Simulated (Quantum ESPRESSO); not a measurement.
Field gradients of ZrO$_{2}$ from PBE PAW (JTH datasets; density from pw.x of a modified build of Quantum ESPRESSO, gradients reconstructed from it by a script), 22.5 Ha, k-mesh 3×7×6 through Γ:

```
CELL_PARAMETERS angstrom
     10.37387     0.00000     0.00000
      0.00000     3.47491     0.00000
      0.00000     0.00000     3.79293
ATOMIC_POSITIONS crystal
  Zr 0.88075 0.75000 0.74995
  Zr 0.11925 0.25000 0.25005
  Zr 0.61925 0.25000 0.24995
  Zr 0.38075 0.75000 0.75005
  O  0.21563 0.75000 0.40126
  O  0.78437 0.25000 0.59874
  O  0.28437 0.25000 0.90126
  O  0.71563 0.75000 0.09874
  O  0.47350 0.75000 0.25993
  O  0.52650 0.25000 0.74007
  O  0.02650 0.25000 0.75993
  O  0.97350 0.75000 0.24007
```
The geometry is a computed Materials Project entry, not a measured one. It is ZrO2 in Pnma; whether this form has been observed was not checked. Stability against distortions was not tested. The run has no spin polarisation.

Vzz is the sum of three terms, each taken along its main axis: the smooth valence density, the ions (nucleus and frozen core) with the augmentation charges of all other spheres, and the all-electron minus smooth density in the atom's own sphere. The split hangs on the datasets.  Cores are frozen. Against all-electron runs on small test molecules, this scheme's |Vzz| missed by −2 to +6 % on O. Zr had no test against all-electron runs.

```
site                      smooth valence density  ions and other spheres  own sphere  Vzz (a.u.)
------------------------  ----------------------  ----------------------  ----------  ----------
Zr (atoms 1, 2, 3, 4)                      0.022                  -0.022           …           …
O1 (atoms 5, 6, 7, 8)                      0.270                  -0.337           …           …
O2 (atoms 9, 10, 11, 12)                   0.034                  -0.048           …           …
```

Q: Complete the blanks.

A: 
- Zr (atoms 1, 2, 3, 4), own sphere: 0.298
- Zr (atoms 1, 2, 3, 4), Vzz (a.u.): 0.298
- O1 (atoms 5, 6, 7, 8), own sphere: -0.185
- O1 (atoms 5, 6, 7, 8), Vzz (a.u.): -0.252
- O2 (atoms 9, 10, 11, 12), own sphere: -0.042
- O2 (atoms 9, 10, 11, 12), Vzz (a.u.): -0.056
